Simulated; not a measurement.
An input:

Input:
```yaml
crystal:
  lattice:
    - [-2.223, 2.223, 2.223]
    - [2.223, -2.223, 2.223]
    - [2.223, 2.223, -2.223]
  atoms:
    - { symbol: C, position: [0.5, 0.0, 0.2994] }
    - { symbol: C, position: [0.7006, 0.5, 0.0] }
    - { symbol: C, position: [0.2994, 0.5, 0.0] }
    - { symbol: C, position: [0.0, 0.7006, 0.5] }
    - { symbol: C, position: [0.0, 0.2994, 0.5] }
    - { symbol: C, position: [0.5, 0.0, 0.7006] }
    - { symbol: C, position: [0.2006, 0.2006, 0.2006] }
    - { symbol: C, position: [0.7994, 0.7994, 0.7994] }
kpoints:
  mp_grid: { grid: [8, 8, 8] }
basis: { xc_grid: 2 }
hamiltonian:
  xc: pbesol
  pseudopotentials: { paw: { folder: ./paw }, kind: paw }
scf:
  occupations: { method: gaussian, width: 0.05 }
relax:
  f_tol: 0.02
  max_steps: 150
  cell: {}
output: { eigenvalues: true }
```

Question: How many symmetry operations and irreducible k-points will the run report?

Answer: 24 operations, 35 of 512 k-points.

Question: With a cutoff of 420 eV, how many plane waves at Γ?

Answer: 887.

It took about 23 core-seconds (a rough figure) on shared server cores.

Space group Ia-3. The start of the workflow was typed in or built on a structure type; neither database checked (COD, Materials Project) lists it. It is not the phase usual at ambient conditions (space group No. 194, 227). The PBEsol relaxation kept the symmetry of its start; its stability against distortions is not shown here.

Potentials: the earlier of the program's two PAW sets. The files were generated under PBE; for other functionals the program regenerates the frozen cores, and for LDA and PBEsol the local potential too.

The program is a plane-wave DFT code.
